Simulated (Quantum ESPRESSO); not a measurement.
# Quadrupole interaction in BaSrO4 (changed cell)

```xyz
6
Lattice="3.7322 0.0000 0.0000 0.0000 3.7322 0.0000 0.0000 0.0000 6.8668" Properties=species:S:1:pos:R:3 pbc="T T T"
Sr     0.0000     0.0000     0.0000
O      0.0000     0.0000     2.6828
O      1.8661     1.8661     0.7464
Ba     1.8661     1.8661     3.4334
O      1.8661     1.8661     6.1204
O      0.0000     0.0000     4.1840
```
The cell was made here from a computed Materials Project entry: one of 2 Ba replaced by Sr, cell and atoms relaxed (PBE without dispersion, pw.x of a modified build of Quantum ESPRESSO, symmetry kept). The parent is BaO2 in I4/mmm; whether this form has been observed was not checked. The swapped cell is a model, not a known phase. Stability against distortions was not tested.

Computed: field gradients by PBE PAW (JTH datasets; density from pw.x of Quantum ESPRESSO, gradients reconstructed from it by a script), 22.5 Ha, k-mesh 6×6×4 through Γ.

```csv
site,site symmetry,Vzz (a.u.),η_Q,∣C_Q∣ (MHz)
Sr (atom 1),4/mmm,-0.053,0.00,3.80 (⁸⁷Sr)
"O1 (atoms 2, 6)",4mm,3.094,0.00,18.6 (¹⁷O)
"O2 (atoms 3, 5)",4mm,2.984,0.00,17.9 (¹⁷O)
Ba (atom 4),4/mmm,0.157,0.00,9.06 (¹³⁷Ba)
```

Quadrupole moments taken as inputs (sizes, barn, from the tables of PySCF and pymatgen): ⁸⁷Sr 0.305, ¹⁷O 0.0256, ¹³⁷Ba 0.245.

Principal values are ordered |Vxx| ≤ |Vyy| ≤ |Vzz|, η = (Vxx − Vyy)/Vzz, and C_Q = eQVzz/h is given by its size. Cores are frozen. Against all-electron runs on small test molecules, this scheme's |Vzz| missed by −2 to +6 % on O. Sr, Ba had no test against all-electron runs. Spin–orbit coupling is left out, a limit on Ba. Static lattice: thermal averaging is not included.
